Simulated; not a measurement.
Values for one crystal, relaxed and computed with an electronic-structure code at the r²SCAN level (PAW); other levels are named.

Volume per atom: 26.03 Å³
Electronic character: metallic (no gap)
Density of states at the Fermi level: 1.5 states/eV per atom (mean over ±0.08 eV)
Formation energy from the elements (no fitted shifts): -1.77 eV/atom

Q: Which of these materials gives this?
A) LaSi3Rh, I4mm (La on 2a, Si on 2a, Si on 4b, Rh on 2a)
B) CeP, rock salt
C) MnSi, P2_13 (Mn on 4a, Si on 4a)
D) YGe2Rh2, I4/mmm (Y on 2a, Ge on 4e, Rh on 4d)

A: B, CeP, rock salt

Space group Fm-3m (rock salt). The first step of the workflow began from a Materials Project structure, measured or hypothetical; the Crystallography Open Database files this formula in space group No. 225, but the cells were not matched. Whether it is the stable phase at ambient conditions was not checked. Symmetry was held in the r²SCAN relaxation; its stability against distortions is not shown here. The final state is ferromagnetic, chosen from 3 collinear starts compared on coarse meshes (ties went to the first, and starts can fall back to one state), not a proven ground state. The 4f shell is in the valence, and the state reached may lie above the lowest one. Other orbital occupations within this spin state were not tried. No Hubbard U is applied. The references are the lowest solids computed at this level, not always the standard phases. Scalar-relativistic: spin–orbit coupling is off unless named, which matters more the heavier the elements.

Potentials: the later of the program's two PAW sets.
